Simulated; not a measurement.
Space group R-3m, hexagonal axes (No. 166); a = 7.555 Å, b = 7.555 Å, c = 21.534 Å, α = 90.00°, β = 90.00°, γ = 120.00°

| atom | site | symmetry | x | y | z |
|---|---|---|---|---|---|
| Cs | 6c | 3m | 0.0000 | 0.0000 | 0.1119 |
| Zr | 3b | -3m | 0.0000 | 0.0000 | 0.5000 |
| Ag | 9e | .2/m | 0.0000 | 0.5000 | 0.0000 |
| F | 18h | .m | 0.0768 | 0.5384 | 0.1149 |
| F | 18h | .m | 0.4017 | 0.2008 | 0.0266 |

**Question.** Decompose the zone-centre vibrations into irreducible representations and say which are IR or Raman active.

**Answer.** Point group -3m, 18 atoms in the primitive cell, 54 modes. Γ = 5A1g + 2A2g + 7Eg + 3A1u + 8A2u + 11Eu. Acoustic: A2u + Eu. IR active: 7A2u + 10Eu. Raman active: 5A1g + 7Eg. Silent: 2A2g + 3A1u. (Labels as in phonopy's character tables, standard setting.)

The structure was relaxed: r2SCAN, not spin-polarised, no dispersion term. This is a model phase: the elements were set into a structure type, and it need not exist. Analysis: spglib and pymatgen, 0.01 Å.
